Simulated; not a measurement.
# BaIrO$_{3}$, a strained cell with displaced atoms

```xyz
5
Lattice="4.0301 -0.0356 -0.0073 -0.0356 4.0562 -0.0149 -0.0073 -0.0149 4.0308" Properties=species:S:1:pos:R:3 pbc="T T T"
Ba    1.8226    1.9460    1.9092
Ir    3.9603    3.9216    3.9627
O     3.9242    1.8827    0.1039
O     2.0244    3.9853    3.9986
O     0.1592    0.0308    1.7945
```

Single point with PBE, spin-orbit coupling. Cutoff 420 eV, PAW datasets, 5×5×5 (shifted by 0.5, 0, 0 steps) k mesh, fermi-dirac filling (width 0.0181 eV).

The state carries no moments; the state need not be the lowest.

Task: Where is the largest force?

Result: The largest is on O5: 3.58 eV/Å, components (-0.37, -0.50, 3.52). It makes 164° with the line to a nearest neighbour, Ir2 at 1.85 Å, pointing away from it.

Task: What is the formation energy?

Result: -1.42 eV an atom against the elements' usual phases (free molecules for gases, crystals otherwise, with no correction for O₂ or N₂), so it is bound against them; other compounds may still compete. Relaxing would lower it.

Task: What happens at the Fermi level?

Result: It is a metal, with about 3.1 states/eV a cell as the mean within 0.25 eV of the Fermi level, mostly Ir d (55 %) and O p (39 %).

Task: What does the stress say?

Result: The pressure is 9.2 GPa (compression positive), so with the atoms held at these fractions the cell would first expand; the forces are large, so a full relaxation may end otherwise. The principal stresses 4.9, 9.0, 13.8 GPa differ, so its shape would change too.

Origin: a strained cell with displaced atoms, so it need not be a known compound. Caveats: correlation that this level lacks may open a gap in such a compound; the k mesh is coarse if the cell is a metal; atoms or cell far from equilibrium; the SCF threshold is loose for a stress.

Time and hardware: the run behind this (5 atoms in its input) needed 5.1 min (wall time) on 2 threads (processor not recorded). The program was a development build.
